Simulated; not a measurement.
MgSe:
```xyz
2
Lattice="0.0000 2.6958 2.6958 2.6958 0.0000 2.6958 2.6958 2.6958 0.0000" Properties=species:S:1:pos:R:3 pbc="T T T"
Se     0.0000     0.0000     0.0000
Mg     2.6958     2.6958     2.6958
```

Relaxed with LDA. Special points in fractions of this cell's reciprocal vectors: Γ (0.000, 0.000, 0.000); X (0.500, 0.000, 0.500); U (0.625, 0.250, 0.625); K (0.375, 0.375, 0.750); L (0.500, 0.500, 0.500); W (0.500, 0.250, 0.750).

Task: List the band energies nearest the valence-band maximum at these points for plane-wave PAW LDA.

Result: In eV from the valence-band maximum; about four levels below and three above (degenerate sets whole), none deeper than 8.9 eV; points with the same levels are listed once.

```json
[
 {"k": "Γ", "below": "0.00 0.00 0.00", "above": "2.60 7.37 7.37 7.37"},
 {"k": "X", "below": "-4.45 -1.87 -1.87", "above": "1.72 3.81 11.90"},
 {"k": "U", "below": "-3.95 -3.50 -1.51", "above": "2.96 6.26 8.99"},
 {"k": "L", "below": "-5.16 -0.62 -0.62", "above": "3.75 6.06 6.06"},
 {"k": "W", "below": "-3.48 -3.48 -2.68", "above": "4.56 6.97 7.57 7.57"}
]
```

Space group Fm-3m (rock salt). The LDA relaxation kept the symmetry of its start. Spin–orbit coupling is left out wherever it is not named.

Potentials: the later of the program's two PAW sets.
